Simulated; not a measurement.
What moves the field gradients of Li2GeN2?

Cell of run 1: a Materials Project structure (computed, not necessarily an observed phase).

```
Li Ge N
1.0
     5.60542    0.00000    0.00000
     0.00000    6.68407    0.00000
    -0.22631    0.00000    5.54467
Li Ge N
8 4 8
Direct
  0.68342 0.40276 0.09310
  0.31658 0.90276 0.40690
  0.31658 0.59724 0.90690
  0.68342 0.09724 0.59310
  0.94602 0.16331 0.27340
  0.05398 0.66331 0.22660
  0.05398 0.83669 0.72660
  0.94602 0.33669 0.77340
  0.34993 0.36229 0.42550
  0.65007 0.86229 0.07450
  0.65007 0.63771 0.57450
  0.34993 0.13771 0.92550
  0.77144 0.85115 0.39637
  0.22856 0.35115 0.10363
  0.22856 0.14885 0.60363
  0.77144 0.64885 0.89637
  0.69690 0.37764 0.45051
  0.30310 0.87764 0.04949
  0.30310 0.62236 0.54949
  0.69690 0.12236 0.95051
```

Sites (sets of like atoms) are named by element and the number of their first atom in this list.

All runs are DFT with the program (plane waves and PAW, scalar-relativistic unless spin–orbit coupling is named, Γ-centred meshes, Fermi–Dirac smearing where given) in this cell.

Run 1: PBE, atoms as given; 420 eV, 5×4×5 k-points, smearing 0.02 eV.
Run 2: r2SCAN, atoms as given; 500 eV, 5×4×5 k-points, smearing 0.02 eV.
Run 3: PBE, gradients read without the response of the cores, atoms as given; 420 eV, 5×4×5 k-points, smearing 0.02 eV.

| run | Ge V_zz (η) | N13 V_zz (η) | N17 V_zz (η) |
| --- | --- | --- | --- |
| 1 | 3.94 (0.43) | 4.41 (0.86) | -5.00 (0.76) |
| 2 | 3.98 (0.43) | 4.52 (0.87) | -5.17 (0.78) |
| 3 | ? | ? | ? |

V_zz in 10²¹ V/m²; 3 of the 5 sets of like atoms are followed.

Q: Estimate the row of run 3.

A: Ge: 3.77 (0.45); N13: 4.57 (0.86); N17: -5.16 (0.76). It lies nearest to run 1, from whose tensors on these sites it differs by 0.20 at most (largest principal value of the difference, on Ge). Taken one at a time, the response of the cores moves the tensors on these sites by up to 0.20 (largest principal value of the change, on Ge), the functional (r2SCAN with its higher cutoff) by 0.20 (N17).

In run 2 the atoms aren't at the calculated equilibrium (largest force 0.38 eV/Å).

Run times: 3 timed runs behind this (inputs of 20 atoms) took 32 to 70 s of wall time each, on one thread of Intel Xeon 6975P-C (Granite Rapids). Launch command: `dft run input.yaml --threads 1 --pin off --max-ram 2560MiB --backend cpu --events-out ev --progress --plain --runs-dir out`. The hosts were shared, and the program was a development build.
